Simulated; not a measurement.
ZnSe (zinc blende, F-43m) at seven volumes, the unnamed program at the PBEsol level (PAW), scaled uniformly. One row is withheld.

| V (Å³/atom) | P (GPa) | gap on the k-mesh (eV) |
|---|---|---|
| 20.337 | ? | ? |
| 21.008 | 4.64 | 1.49 |
| 21.678 | 2.12 | 1.36 |
| 22.349 | 0.00 | 1.24 |
| 23.019 | -1.80 | 1.12 |
| 23.689 | -3.33 | 1.01 |
| 24.360 | -4.62 | 0.91 |

Q: Fit the shown pressures and predict the withheld one.

A: P = (3/2)B₀(x^(7/2) − x^(5/2))[1 + (3/4)(B′ − 4)(x − 1)] with x = (V₀/V)^(2/3). Least squares on the six rows gives V₀ = 22.348 Å³/atom, B₀ = 65.2 GPa, B′ = 4.55. At V = 20.337, x = 1.0649 and P = 7.62 GPa. The run itself gave 7.61 GPa.

Q: Do the same for the gap.

A: A parabola in y = ln(V/V₀) gives E_g = 1.24 + (-4.0)y + (2)y² eV; at y = -0.0943 that is 1.63 eV. The run gave 1.63 eV.

The cell was relaxed with PBEsol under the symmetry of its start. Scalar-relativistic: spin–orbit coupling is off unless named, which matters more the heavier the elements.

Potentials: the later of the program's two PAW sets.
